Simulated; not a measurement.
# In₂Sb and its competing phases

All numbers below come from DFT PBE, scalar-relativistic, plane waves, PAW. Settings: cutoff 420 eV, Γ-centred meshes spaced at most about 0.3 Å⁻¹, and about 0.25 Å⁻¹ or finer for metals (2π included), Gaussian smearing. No spin polarisation.

Energies over the elements count from the elements' standard structures at the same level, with no fitted energy shifts.

These are static total energies at zero pressure. Spin–orbit coupling, which can matter for Sb, is left out.

The competitors are the elements and 5 reference phases of this chemical system (from databases or known types: In2Sb, In3Sb, In5Sb3, InSb, InSb3), relaxed at the same level; other known phases may be missing.

The candidate was reached from: random cell.

```
In Sb
1.0
     4.60134    0.00000    0.00000
     0.00000    4.60134    0.00000
     0.00000    0.00000    4.43556
In Sb
2 1
Direct
  0.00000 0.50000 0.00000
  0.50000 0.00000 0.00000
  0.00000 0.00000 0.50000
```

Question: Into what would it decompose?

Answer: Its formation energy is 0.089 eV/atom. The lowest competing mixture at this composition is this:

```
phase      space group   source  share of atoms  ΔE_f (eV/atom)
   In                -  element          0.3333         -0.0017
 InSb  F-43m (No. 216)      COD          0.6667          -0.128
```

The lowest database cell of In (-0.0017) lies slightly below the reference, hence the non-zero entry.

The mixture lies at -0.086 eV/atom, and the candidate lies 175 meV/atom above it. The candidate matches no cell in the subsets of the Crystallography Open Database and the Materials Project at hand. It is metastable at best. Whether it is a true minimum wasn't tested by phonons.
